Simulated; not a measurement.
**Two inputs for MoS2 with phosphorus replacing S**

This input was run with an electronic-structure code:

```yaml
crystal:
  lattice:
    - [9.507, 0.0, 0.0]
    - [-4.7535, 8.2333035138, 0.0]
    - [0.0, 0.0, 12.324]
  atoms:
    - { symbol: Mo, position: [0.1111111111, 0.2222222222, 0.25] }
    - { symbol: Mo, position: [0.1111111111, 0.5555555556, 0.25] }
    - { symbol: Mo, position: [0.1111111111, 0.8888888889, 0.25] }
    - { symbol: Mo, position: [0.4444444444, 0.2222222222, 0.25] }
    - { symbol: Mo, position: [0.4444444444, 0.5555555556, 0.25] }
    - { symbol: Mo, position: [0.4444444444, 0.8888888889, 0.25] }
    - { symbol: Mo, position: [0.7777777778, 0.2222222222, 0.25] }
    - { symbol: Mo, position: [0.7777777778, 0.5555555556, 0.25] }
    - { symbol: Mo, position: [0.7777777778, 0.8888888889, 0.25] }
    - { symbol: Mo, position: [0.2222222222, 0.1111111111, 0.75] }
    - { symbol: Mo, position: [0.2222222222, 0.4444444444, 0.75] }
    - { symbol: Mo, position: [0.2222222222, 0.7777777778, 0.75] }
    - { symbol: Mo, position: [0.5555555556, 0.1111111111, 0.75] }
    - { symbol: Mo, position: [0.5555555556, 0.4444444444, 0.75] }
    - { symbol: Mo, position: [0.5555555556, 0.7777777778, 0.75] }
    - { symbol: Mo, position: [0.8888888889, 0.1111111111, 0.75] }
    - { symbol: Mo, position: [0.8888888889, 0.4444444444, 0.75] }
    - { symbol: Mo, position: [0.8888888889, 0.7777777778, 0.75] }
    - { symbol: P, position: [0.1111111111, 0.2222222222, 0.623] }
    - { symbol: S, position: [0.1111111111, 0.5555555556, 0.623] }
    - { symbol: S, position: [0.1111111111, 0.8888888889, 0.623] }
    - { symbol: S, position: [0.4444444444, 0.2222222222, 0.623] }
    - { symbol: S, position: [0.4444444444, 0.5555555556, 0.623] }
    - { symbol: S, position: [0.4444444444, 0.8888888889, 0.623] }
    - { symbol: S, position: [0.7777777778, 0.2222222222, 0.623] }
    - { symbol: S, position: [0.7777777778, 0.5555555556, 0.623] }
    - { symbol: S, position: [0.7777777778, 0.8888888889, 0.623] }
    - { symbol: S, position: [0.2222222222, 0.1111111111, 0.123] }
    - { symbol: S, position: [0.2222222222, 0.4444444444, 0.123] }
    - { symbol: S, position: [0.2222222222, 0.7777777778, 0.123] }
    - { symbol: S, position: [0.5555555556, 0.1111111111, 0.123] }
    - { symbol: S, position: [0.5555555556, 0.4444444444, 0.123] }
    - { symbol: S, position: [0.5555555556, 0.7777777778, 0.123] }
    - { symbol: S, position: [0.8888888889, 0.1111111111, 0.123] }
    - { symbol: S, position: [0.8888888889, 0.4444444444, 0.123] }
    - { symbol: S, position: [0.8888888889, 0.7777777778, 0.123] }
    - { symbol: S, position: [0.1111111111, 0.2222222222, 0.877] }
    - { symbol: S, position: [0.1111111111, 0.5555555556, 0.877] }
    - { symbol: S, position: [0.1111111111, 0.8888888889, 0.877] }
    - { symbol: S, position: [0.4444444444, 0.2222222222, 0.877] }
    - { symbol: S, position: [0.4444444444, 0.5555555556, 0.877] }
    - { symbol: S, position: [0.4444444444, 0.8888888889, 0.877] }
    - { symbol: S, position: [0.7777777778, 0.2222222222, 0.877] }
    - { symbol: S, position: [0.7777777778, 0.5555555556, 0.877] }
    - { symbol: S, position: [0.7777777778, 0.8888888889, 0.877] }
    - { symbol: S, position: [0.2222222222, 0.1111111111, 0.377] }
    - { symbol: S, position: [0.2222222222, 0.4444444444, 0.377] }
    - { symbol: S, position: [0.2222222222, 0.7777777778, 0.377] }
    - { symbol: S, position: [0.5555555556, 0.1111111111, 0.377] }
    - { symbol: S, position: [0.5555555556, 0.4444444444, 0.377] }
    - { symbol: S, position: [0.5555555556, 0.7777777778, 0.377] }
    - { symbol: S, position: [0.8888888889, 0.1111111111, 0.377] }
    - { symbol: S, position: [0.8888888889, 0.4444444444, 0.377] }
    - { symbol: S, position: [0.8888888889, 0.7777777778, 0.377] }
total_charge: -1
kpoints:
  mp_grid: { grid: [1, 1, 1] }
scf:
  occupations: { method: fermi_dirac, width: 0.01 }
hamiltonian:
  xc: pbe
  pseudopotentials: { kind: paw }
output:
  forces: true
  stress: true
  populations: true
  efg:
    quadrupole_moments_barn: { Mo: -0.022, S: -0.0694 }
    contact_densities: true
```

It converged. Of its output the block on the nuclei alone is shown, without the SCF iterations, energies, forces and stress (one atom of each set, the first 14 sets):

```
--- PAW observables at the nuclei: V_zz in 10²¹ V/m², potentials from the cell's mean, atoms counted from 1 ---
  atom   1  Mo V_zz =    -3.348242   η = 0.0000   by run symmetry: allowed   C_q = +1.7811 MHz
            electrostatic potential = -6351.027939 V   contact ρ = 595253.261112 e/Å³
  atom   2  Mo V_zz =    -3.267431   η = 0.0325   by run symmetry: allowed   C_q = +1.7381 MHz
            electrostatic potential = -6351.030178 V   contact ρ = 595253.251263 e/Å³
  atom   6  Mo V_zz =    -3.300846   η = 0.0000   by run symmetry: allowed   C_q = +1.7559 MHz
            electrostatic potential = -6351.027529 V   contact ρ = 595253.291340 e/Å³
  atom   8  Mo V_zz =    -3.388116   η = 0.0000   by run symmetry: allowed   C_q = +1.8023 MHz
            electrostatic potential = -6351.031552 V   contact ρ = 595253.221618 e/Å³
  atom  10  Mo V_zz =    -5.884830   η = 0.3214   by run symmetry: allowed   C_q = +3.1305 MHz
            electrostatic potential = -6351.783017 V   contact ρ = 595253.192881 e/Å³
  atom  12  Mo V_zz =    -2.891301   η = 0.5608   by run symmetry: allowed   C_q = +1.5380 MHz
            electrostatic potential = -6351.522005 V   contact ρ = 595252.675398 e/Å³
  atom  14  Mo V_zz =    -2.495441   η = 0.3937   by run symmetry: allowed   C_q = +1.3275 MHz
            electrostatic potential = -6351.496386 V   contact ρ = 595252.914531 e/Å³
  atom  19  P  V_zz =    -7.115558   η = 0.0000   by run symmetry: allowed
            electrostatic potential = -1498.975929 V   contact ρ = 16026.153110 e/Å³
  atom  20  S  V_zz =    -5.800139   η = 0.1232   by run symmetry: allowed   C_q = +9.7331 MHz
            electrostatic potential = -1636.891079 V   contact ρ = 19771.096812 e/Å³
  atom  24  S  V_zz =    -5.548354   η = 0.0000   by run symmetry: allowed   C_q = +9.3106 MHz
            electrostatic potential = -1636.858397 V   contact ρ = 19771.091987 e/Å³
  atom  26  S  V_zz =    -5.781140   η = 0.0000   by run symmetry: allowed   C_q = +9.7012 MHz
            electrostatic potential = -1636.859467 V   contact ρ = 19771.088365 e/Å³
  atom  28  S  V_zz =    -5.934608   η = 0.0064   by run symmetry: allowed   C_q = +9.9588 MHz
            electrostatic potential = -1636.411791 V   contact ρ = 19771.646648 e/Å³
  atom  30  S  V_zz =    -5.943849   η = 0.0001   by run symmetry: allowed   C_q = +9.9743 MHz
            electrostatic potential = -1636.410730 V   contact ρ = 19771.652644 e/Å³
  atom  32  S  V_zz =    -5.945698   η = 0.0004   by run symmetry: allowed   C_q = +9.9774 MHz
            electrostatic potential = -1636.413363 V   contact ρ = 19771.659619 e/Å³
```

Task: Can these gradients be trusted, and how do they compare with a run on standard settings?

Result: Not as converged values. Against the standard input the change is `kpoints.mp_grid.grid`: [3, 3, 2] → [1, 1, 1]. A site carries the number of its first atom; V_zz in 10²¹ V/m².

```tsv
site	atom	V_zz standard	η standard	V_zz here	η here
Mo1	1	-7.81	0.00	-3.35	0.00
Mo2	2	-7.59	0.01	-3.27	0.03
Mo6	6	-7.61	0.00	-3.30	0.00
Mo8	8	-7.64	0.00	-3.39	0.00
Mo10	10	-9.11	0.10	-5.88	0.32
Mo12	12	-7.19	0.21	-2.89	0.56
Mo14	14	-7.06	0.13	-2.50	0.39
P	19	-6.31	0.00	-7.12	0.00
S37	37	-5.09	0.00	-5.61	0.00
S46	46	-5.17	0.01	-5.85	0.01
S48	48	-5.28	0.01	-5.96	0.00
S50	50	-5.31	0.02	-6.04	0.00
```

The largest change of V_zz is on Mo14, from -7.06 to -2.50. In per cent, |V_zz| changes by -65 to -35 on Mo, +13 on P, +10 to +14 on S (all sites that start above 0.5). Where |V_zz| stays above 0.1, η moves most on Mo12, from 0.21 to 0.56. The table leaves out 9 of the 21 sites, with |V_zz| up to 5.95; their tensors move by 0.67 at most along any direction. The statements above cover all sites. SCF iterations: 13 and 13. In the changed run the k-mesh is coarser than the standard one, so its values aren't converged ones.

On the reference run: The defect repeats with the cell of 54 atoms, so it feels its images: sites between two images don't show the values beside a lone defect, and zeros or small values of η there can come from the images' arrangement. Mo and S carry a gradient in the pure host already, so the values there aren't the defect's effect alone. A uniform background compensates the cell's charge. Without spin–orbit coupling (the program notes it for Mo) the gradients can shift by some per cent, and by up to a factor of two, as the program warns. The neighbours have not yet relaxed around the defect (largest force 0.88 eV/Å), so a real crystal will differ.

Of two timed runs behind this (inputs of 54 atoms), the shorter took 7.3 s of wall time and the longer 46 s, on 4 threads of Intel Xeon 6975P-C (Granite Rapids). Launch command: `dft run input.yaml --threads 4 --pin off --max-ram 8192MiB --backend cpu --events-out ev --progress --plain --runs-dir out`. The machines were shared, and the program was a development build.
